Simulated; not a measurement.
A starting guess for Si2Mo:

```
CELL_PARAMETERS angstrom
      4.23220     0.00000     0.00000
     -2.11610     3.66519     0.00000
      0.00000     0.00000     4.58246
ATOMIC_POSITIONS crystal
  Mo 0.00000 0.00000 0.00000
  Si 0.33333 0.66667 0.50000
  Si 0.66667 0.33333 0.50000
```

**Question.** What pressure does PBE (plane waves, PAW) find here?

**Answer.** -20.5 GPa.

**Question.** Cell and atoms are relaxed under the start's symmetry. What changes?

**Answer.** The volume shrinks by 40.8 % and the energy changes by -1581 meV/atom; space group P6/mmm. Structure at the end of this first relaxation, on a coarse k-mesh:
```
CELL_PARAMETERS angstrom
      4.31913     0.00000     0.00000
     -2.15956     3.74048     0.00000
      0.00000     0.00000     2.60395
ATOMIC_POSITIONS crystal
  Mo 0.00000 0.00000 0.00000
  Si 0.33333 0.66667 0.50000
  Si 0.66667 0.33333 0.50000
```

The cell is a constructed one: a structure type filled with these elements; neither database checked (COD, Materials Project) lists it. It is not the phase usual at ambient conditions (space group No. 139). The cell was relaxed with PBE under the symmetry of its start; its stability against distortions is not shown here. The run is not spin-polarised.

Potentials: the later of the program's two PAW sets.
